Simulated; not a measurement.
All numbers below come from DFT PBE, scalar-relativistic, plane waves, PAW. Settings: cutoff 420 eV, Γ-centred meshes spaced at most about 0.3 Å⁻¹, and about 0.25 Å⁻¹ or finer for metals (2π included), Gaussian smearing. No spin polarisation.

Temperature and zero-point effects are left out.

Two forms of LiNbP₂ were relaxed alike.

A.

```
Li Nb P
1.0
     3.62347    0.00000    0.00000
    -1.81173    3.13801    0.00000
     0.00000    0.00000    5.44208
Li Nb P
1 1 2
Cartesian
  0.0000 0.0000 0.0000
  0.0000 0.0000 2.7210
  0.0000 2.0920 1.2618
  0.0000 2.0920 4.1803
```

B.

```
Li Nb P
1.0
     3.50758    0.00000    0.00000
    -1.75379    3.03765    0.00000
     0.00000    0.00000   12.30905
Li Nb P
2 2 4
Direct
  0.00000 0.00000 0.00000
  0.00000 0.00000 0.50000
  0.00000 0.00000 0.25000
  0.00000 0.00000 0.75000
  0.33333 0.66667 0.87291
  0.66667 0.33333 0.12709
  0.66667 0.33333 0.37291
  0.33333 0.66667 0.62709
```

Question: Which form is favoured at zero pressure, and by what margin per atom?

Answer: A is lower, by 95 meV/atom. A has space group P-6m2 (No. 187), 15.5 Å³/atom and no gap on its mesh; B has space group P6_3/mmc (No. 194), 16.4 Å³/atom and no gap. Counting P atoms around Li and Nb (those within 1.25 times the shortest such distance or 1.15 times the sum of covalent radii), A and B both have Li 6, Nb 6. The denser one is the lower, and pressure would at first widen the difference. Both come from invented guesses.

Cells relaxed within their symmetry can be saddle points.
